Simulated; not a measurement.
Cu3N (ReO3 type, space group Pm-3m)

```yaml
crystal:
  lattice:
    - [3.78721, 0.00000, 0.00000]
    - [0.00000, 3.78721, 0.00000]
    - [0.00000, 0.00000, 3.78721]
  atoms:
    - { symbol: N, position: [0.00000, 0.00000, 0.00000] }
    - { symbol: Cu, position: [0.50000, 0.00000, 0.00000] }
    - { symbol: Cu, position: [0.00000, 0.00000, 0.50000] }
    - { symbol: Cu, position: [0.00000, 0.50000, 0.00000] }
```

The volume is varied about the relaxed value V₀ at fixed cell shape. Symmetry pins the atoms to their sites.

Calculation: r2SCAN (plane waves to 500 eV, PAW, scalar-relativistic). k mesh 9×9×9 (Γ-centred), Fermi-Dirac smearing 0.05 eV. Energies are smeared free energies. Stress and pressure are positive under compression. Cu3N is run without spin polarisation. Cu3N was relaxed with its symmetry unable to fall. The zero of ΔE is the relaxed starting cell.

| V (Å³/atom) | ΔE (meV/atom) |
|---|---|
| 12.222 | 66.6 |
| 12.494 | 40.9 |
| 12.765 | 22.1 |
| 13.037 | 9.4 |
| 13.308 | 2.3 |
| 13.580 | 0.0 |
| 13.852 | 2.1 |
| 14.123 | 8.1 |
| 14.395 | 17.6 |
| 14.666 | 30.2 |
| 14.938 | withheld |

Fit a third-order Birch-Murnaghan form (E₀, V₀, B₀, B₀′ free) to the given rows and predict ΔE at V = 14.938.

Least squares on the 10 given rows: ΔE = E₀ + (9V₀B₀/16)·y²·[2 + (B₀′ − 4)y], y = (V₀/V)^(2/3) − 1, with V₀ = 13.580 Å³/atom, B₀ = 128.9 GPa (160.2 GPa = 1 eV/Å³; the term in eV is multiplied by 1000), B₀′ = 4.65, E₀ = 0.00 meV/atom; root-mean-square residual 0.02 meV/atom. At 14.938 the fit gives 45.7 meV/atom; the calculation gives 45.6 meV/atom, so the extrapolation is off by 0.1 (+0.2 %). For the pressure the fit gives -9.9 GPa against the computed -9.8 GPa.

(A scan under strain: stresses follow from slopes of the energy per volume, elastic moduli from its curvatures.)
